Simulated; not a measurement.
A distorted cell of TiPbO3 (cubic perovskite):

```xyz
5
Lattice="4.0417 0.0000 0.0000 0.0000 4.0417 0.0000 0.0000 0.0000 3.7184" Properties=species:S:1:pos:R:3 pbc="T T T"
Pb     0.0000     0.0000     0.0000
Ti     2.0209     2.0209     1.8592
O      0.0000     2.0209     1.8592
O      2.0209     2.0209     0.0000
O      2.0209     0.0000     1.8592
```

Calculation: PBE (plane waves to 420 eV, PAW, scalar-relativistic). k mesh 8×8×8 (Γ-centred), Fermi-Dirac smearing 0.05 eV. E stands for the smeared free energy. Stress and pressure are positive under compression. Spin-orbit coupling is left out, though Pb is heavy. The PAW data are the program's earlier set. This is a high-temperature form of TiPbO3. TiPbO3 is run without spin polarisation. TiPbO3 was relaxed with its symmetry unable to fall.

Task: What is the stress tensor (GPa)?

Result: 
```
    0.6      0.0      0.0
    0.0      0.6      0.0
    0.0      0.0     19.4
```
The pressure, a third of the trace, is 6.8 GPa.

Task: It is the relaxed cell deformed to V/V₀ = 0.973, (c/a)/(c/a)₀ = 0.920, c along z, fractional positions held. What is its energy relative to the relaxed cell?

Result: 42.2 meV/atom.

(A scan under strain: stresses follow from slopes of the energy per volume, elastic moduli from its curvatures.)
